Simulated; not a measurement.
An ordered 4-atom cell of Na2BrF on the rocksalt lattice (P4/mmm), relaxed with r2SCAN, was run under altered settings. All numbers are computed, without spin polarisation but where a row says otherwise.

```xyz
4
Lattice="3.8887 0.0000 0.0000 0.0000 3.8887 0.0000 0.0000 0.0000 5.4306" Properties=species:S:1:pos:R:3 pbc="T T T"
F     0.0000    0.0000    0.0000
Na    0.0000    0.0000    2.7153
Br    1.9443    1.9443    2.7153
Na    1.9443    1.9443    0.0000
```

The base run's other keys:
```yaml
kpoints:
  mp_grid: { grid: [4, 4, 2] }
hamiltonian:
  xc: hse06
scf:
  occupations: { method: fixed }
  n_extra_bands: 5
```

It takes 13 iterations with 1635 plane waves at 420 eV and 12 k points, and leaves a mean stress of +0.67 GPa. The gap over this mesh is 6.079 eV. It ran on 4 threads of Arm Neoverse N1, with other jobs on the host.

Outcomes, with energy and stress as changes against the base:

| setting | outcome | ΔF (meV/atom) | Δ mean stress (GPa) | gap on the mesh (eV) | iterations | wall time |
| --- | --- | --- | --- | --- | --- | --- |
| PBE hybrid, exx coeff 0.4, omega 0.3 1/Å | converged | – | -0.3 | 6.520 | 15 | 14 s |
| hamiltonian.xc: r2scan50 (cutoff then 500 eV) | converged | – | -1.2 | 8.963 | 17 | 24 s |
| scf.exx.q_mesh: [3, 3, 3] | refused | – | – | – | – | 0.64 s |
| scf.occupations: cold 0.05 | converged | 0.0 | 0.0 | 6.079 | 13 | 13 s |

A dash marks a value that wasn't obtained or can't be compared. Stress is positive in compression. The base took 13 s. The base's mesh is coarse for a hybrid, so its own values aren't converged.

- PBE hybrid, exx coeff 0.4, omega 0.3 1/Å. That is 40 % exact exchange, screened with ω = 0.3 1/Å, against HSE06's 25 % screened at 0.208 1/Å. The mean stress moves by -0.3 GPa and the gap on the mesh by +0.441 eV (to 6.520). Totals of different functionals aren't comparable.
- hamiltonian.xc: r2scan50. The cutoff follows the functional, from 420 to 500 eV. The mean stress moves by -1.2 GPa and the gap on the mesh by +2.884 eV (to 8.963). It's another functional on the same cell, so totals aren't comparable.
- scf.exx.q_mesh: [3, 3, 3]. The program doesn't start. Error: invalid value for `scf.exx.q_mesh`: must divide elementwise kpoints.mp_grid.grid

Within 1 meV an atom, 0.1 GPa and 0.005 eV of the base stay: scf.occupations: cold 0.05.

Spin-orbit coupling is left out.

The program warns that its thresholds are loose for a hybrid's stress.

The meshes of the hybrids are coarse, so their gaps aren't converged to the digits shown.
